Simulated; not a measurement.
GaAs (zinc blende, space group No. 216) at seven volumes, the unnamed program at the PBEsol level (PAW), scaled uniformly. One row is withheld.

```json
[
 {"V (Å³/atom)": "20.617", "P (GPa)": "8.13"},
 {"V (Å³/atom)": "21.297", "P (GPa)": "4.95"},
 {"V (Å³/atom)": "21.977", "P (GPa)": "2.27"},
 {"V (Å³/atom)": "22.656", "P (GPa)": "0.00"},
 {"V (Å³/atom)": "23.336", "P (GPa)": "-1.91"},
 {"V (Å³/atom)": "24.016", "P (GPa)": "-3.53"},
 {"V (Å³/atom)": "24.695", "P (GPa)": "?"}
]
```

Fit the shown pressures and predict the withheld one.

P = (3/2)B₀(x^(7/2) − x^(5/2))[1 + (3/4)(B′ − 4)(x − 1)] with x = (V₀/V)^(2/3). Least squares on the six rows gives V₀ = 22.657 Å³/atom, B₀ = 69.3 GPa, B′ = 4.60. At V = 24.695, x = 0.9442 and P = -4.90 GPa. The run itself gave -4.83 GPa.

Space group F-43m (zinc blende). The PBEsol relaxation kept the symmetry of its start.

Potentials: the earlier of the program's two PAW sets. The files were generated under PBE; for other functionals the program regenerates the frozen cores, and for LDA and PBEsol the local potential too.
